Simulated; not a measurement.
Does relaxation matter for the field gradients of CdSe with Zn replacing Cd?

Start: a supercell of CdSe (wurtzite type, P6_3mc) built from an entry of the Crystallography Open Database (COD) (the entry's cell lengths or inner coordinates differ somewhat from later room-temperature determinations), with all atoms left at the host's positions.

Space group P3m1 (No. 156); a = 8.6000, c = 14.0400 Å, γ = 120.00°.

| site | Wyckoff | site symmetry | x | y | z |
| --- | --- | --- | --- | --- | --- |
| Zn | 1a | 3m. | 0.0000 | 0.0000 | 0.0000 |
| Cd2 | 1a | 3m. | 0.0000 | 0.0000 | 0.5000 |
| Cd3 | 3d | .m. | 0.0000 | 0.5000 | 0.0000 |
| Cd4 | 3d | .m. | 0.0000 | 0.5000 | 0.5000 |
| Cd9 | 3d | .m. | 0.1667 | 0.8333 | 0.2500 |
| Cd10 | 3d | .m. | 0.1667 | 0.8333 | 0.7500 |
| Cd15 | 1c | 3m. | 0.6667 | 0.3333 | 0.2500 |
| Cd16 | 1c | 3m. | 0.6667 | 0.3333 | 0.7500 |
| Se17 | 1a | 3m. | 0.0000 | 0.0000 | 0.1925 |
| Se18 | 1a | 3m. | 0.0000 | 0.0000 | 0.6925 |
| Se19 | 3d | .m. | 0.0000 | 0.5000 | 0.1925 |
| Se20 | 3d | .m. | 0.0000 | 0.5000 | 0.6925 |
| Se25 | 3d | .m. | 0.1667 | 0.8333 | 0.4425 |
| Se26 | 3d | .m. | 0.1667 | 0.8333 | 0.9425 |
| Se31 | 1c | 3m. | 0.6667 | 0.3333 | 0.4425 |
| Se32 | 1c | 3m. | 0.6667 | 0.3333 | 0.9425 |

One atom of each set is listed.

The numbers come from a DFT calculation (PBE, plane waves and PAW, scalar-relativistic, 420 eV cutoff, Γ-centred 3×3×2 k-points, Fermi–Dirac smearing 0.01 eV).

The largest force at the start is 1.0 eV/Å. Relaxing the ions at fixed cell moves them by 0.194 Å at most (atom 17, Se) and 0.069 Å rms.

```csv
site,moved (Å),first shell before,first shell after,V_zz before (10²¹ V/m²),η before
Zn,0.033,4 Se at 2.61–2.70 Å,4 Se at 2.48–2.49 Å,1.31,0.00
Cd2,0.030,4 Se at 2.61–2.70 Å,4 Se at 2.64 Å,2.96,0.00
Cd3,0.019,4 Se at 2.61–2.70 Å,4 Se at 2.64–2.66 Å,2.98,0.01
Cd4,0.041,4 Se at 2.61–2.70 Å,4 Se at 2.64–2.65 Å,3.05,0.00
Cd9,0.030,4 Se at 2.61–2.70 Å,4 Se at 2.64–2.65 Å,3.08,0.02
Cd10,0.095,4 Se at 2.61–2.70 Å,4 Se at 2.63–2.65 Å,3.06,0.01
Cd15,0.048,4 Se at 2.61–2.70 Å,4 Se at 2.64 Å,3.07,0.00
Se17,0.194,"3 Cd at 2.61 Å, 1 Zn at 2.70 Å","1 Zn at 2.48 Å, 3 Cd at 2.65 Å",0.87,0.00
Se18,0.036,4 Cd at 2.61–2.70 Å,4 Cd at 2.63–2.64 Å,-1.61,0.00
Se19,0.040,4 Cd at 2.61–2.70 Å,4 Cd at 2.64 Å,-1.45,0.09
Se20,0.028,4 Cd at 2.61–2.70 Å,4 Cd at 2.64–2.65 Å,-1.47,0.02
Se25,0.064,4 Cd at 2.61–2.70 Å,4 Cd at 2.64–2.65 Å,-1.48,0.00
Se26,0.130,"3 Cd at 2.61–2.70 Å, 1 Zn at 2.61 Å","1 Zn at 2.49 Å, 3 Cd at 2.65–2.66 Å",3.46,0.64
Se31,0.010,4 Cd at 2.61–2.70 Å,4 Cd at 2.64 Å,-1.52,0.00
Se32,0.060,4 Cd at 2.61–2.70 Å,4 Cd at 2.64 Å,-1.41,0.00
```

Problem. What are V_zz and η after the relaxation?

Solution. 

```tsv
site	V_zz after	η after	change of V_zz
Zn	-0.20	0.00	-1.51
Cd2	0.097	0.00	-2.87
Cd3	1.64	0.22	–
Cd4	0.32	0.50	-2.73
Cd9	0.87	0.26	-2.21
Cd10	-0.70	0.51	–
Cd15	0.076	0.00	-3.00
Se17	2.77	0.00	+1.90
Se18	1.18	0.00	+2.79
Se19	-0.92	0.32	–
Se20	1.19	0.29	+2.66
Se25	1.47	0.01	+2.95
Se26	3.02	0.08	-0.44
Se31	0.58	0.00	+2.10
Se32	-0.33	0.00	+1.08
```

The largest change of V_zz along a kept axis is on Cd15, from 3.07 to 0.076. Where |V_zz| stays above 0.1 and the axes keep their order, η moves most on Se26, from 0.64 to 0.08. V_zz changes sign on Se18 (same axis), Se31 (same axis), Se25 (axis turned by 28°), Se20 (axis turned by 23°), Zn (same axis). On Cd10, Cd3, Se19 the largest principal value lies along another axis in the second run, so the two V_zz can't be compared directly. The table leaves out 1 of the 16 sites, with |V_zz| up to 3.01; their tensors move by 2.21 at most along any direction. The statements above cover all sites. The host's own positions weren't relaxed first, so part of the change far from the defect can be the host's relaxation.

The defect repeats with the cell of 32 atoms, so it feels its images: sites between two images don't show the values beside a lone defect, and zeros or small values of η there can come from the images' arrangement. Cd and Se carry a gradient in the pure host already, so the values there aren't the defect's effect alone. Without spin–orbit coupling (the program notes it for Cd) the gradients can shift by some per cent, and by up to a factor of two, as the program warns. With a gap of 0.7 eV on this mesh, small gradients can still move by 0.1 × 10²¹ V/m² or more as the k-mesh gets denser.
Before: The neighbours have not yet relaxed around the defect (largest force 1.0 eV/Å), so a real crystal will differ.
After: The relaxation keeps the site symmetry 3m of the start, so the impurity can move only along its axis; a start off the site could end lower.

Cost: of two timed runs behind this (inputs of 32 atoms), the shorter needed 2.6 min of wall time and the longer 8.6 min, on 4 threads of Arm Neoverse N1. Launch command: `dft run input.yaml --threads 4 --pin off --max-ram 8192MiB --backend cpu --events-out ev --progress --plain --runs-dir out`. The machines were shared, and the program was a development build.
